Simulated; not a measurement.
TiC (rock salt)

```yaml
crystal:
  lattice:
    - [0.00000, 2.16647, 2.16647]
    - [2.16647, 0.00000, 2.16647]
    - [2.16647, 2.16647, 0.00000]
  atoms:
    - { symbol: Ti, position: [0.00000, 0.00000, 0.00000] }
    - { symbol: C, position: [0.50000, 0.50000, 0.50000] }
```

The slice is a {100} plane (indices of the conventional cell) through the point (0.500, 0.500, 0.500) (fractional), spanned by u = [100] and v = [0 1 -1] in vectors of this cell: u (3.06 Å) and v (3.06 Å, at 90° to u). It covers one period; positions are fractions (u, v).

Computed with PBE (plane waves to 420 eV, PAW, scalar-relativistic). k mesh 18×18×18. These are valence fields of a PAW run, semicore shells included where kept as valence: close to a nucleus they are smooth pseudo fields. The relaxation of TiC began in Pnma and ended in this group. TiC is run without spin polarisation. TiC was relaxed with its symmetry unable to fall.

Three fields on this plane, each scaled to ten steps between its own extremes (0 low, 9 high; the total valence density on a logarithmic scale, the potential cut 8 eV below its top; x marks points blanked near nuclei; v = 0 in the bottom row):

Map A
```
|xxxxxx799999997xxxxx|
|xxxxxx677666776xxxxx|
|xxxxxx553222355xxxxx|
|xxxxx42000000024xxxx|
|xxxx420xxxxxxx024xxx|
|776520xxxxxxxxx02567|
|99750xxxxxxxxxxx0579|
|99730xxxxxxxxxxx0379|
|99620xxxxxxxxxxx0269|
|99620xxxxxxxxxxx0269|
|99620xxxxxxxxxxx0269|
|99730xxxxxxxxxxx0379|
|99750xxxxxxxxxxx0579|
|776520xxxxxxxxx02567|
|xxxx420xxxxxxx024xxx|
|xxxxx42000000024xxxx|
|xxxxxx553222355xxxxx|
|xxxxxx677666776xxxxx|
|xxxxxx799999997xxxxx|
|xxxxxx799999997xxxxx|
```

Map B
```
|xxxxxx974212479xxxxx|
|xxxxxx852000258xxxxx|
|xxxxxx520000025xxxxx|
|xxxxx52101110125xxxx|
|xxxx521xxxxxxx125xxx|
|998521xxxxxxxxx12589|
|77521xxxxxxxxxxx1257|
|54200xxxxxxxxxxx0024|
|22001xxxxxxxxxxx1002|
|21001xxxxxxxxxxx1001|
|22001xxxxxxxxxxx1002|
|54200xxxxxxxxxxx0024|
|77521xxxxxxxxxxx1257|
|998521xxxxxxxxx12589|
|xxxx521xxxxxxx125xxx|
|xxxxx52101110125xxxx|
|xxxxxx520000025xxxxx|
|xxxxxx852000258xxxxx|
|xxxxxx974212479xxxxx|
|xxxxxx975222579xxxxx|
```

Map C
```
|xxxxxx952000259xxxxx|
|xxxxxx853101358xxxxx|
|xxxxxx854333458xxxxx|
|xxxxx98788888789xxxx|
|xxxx999xxxxxxx999xxx|
|998889xxxxxxxxx98889|
|55557xxxxxxxxxxx7555|
|22348xxxxxxxxxxx8432|
|00138xxxxxxxxxxx8310|
|00038xxxxxxxxxxx8300|
|00138xxxxxxxxxxx8310|
|22348xxxxxxxxxxx8432|
|55557xxxxxxxxxxx7555|
|998889xxxxxxxxx98889|
|xxxx999xxxxxxx999xxx|
|xxxxx98788888789xxxx|
|xxxxxx854333458xxxxx|
|xxxxxx853101358xxxxx|
|xxxxxx952000259xxxxx|
|xxxxxx952000259xxxxx|
```

### Question
Assign the maps to these fields: electron localisation function (ELF); valence electron density; electrostatic potential energy of an electron, from the cell's mean.

### Answer
A is the electrostatic potential energy of an electron, from the cell's mean; B is the electron localisation function (ELF); C is the valence electron density.
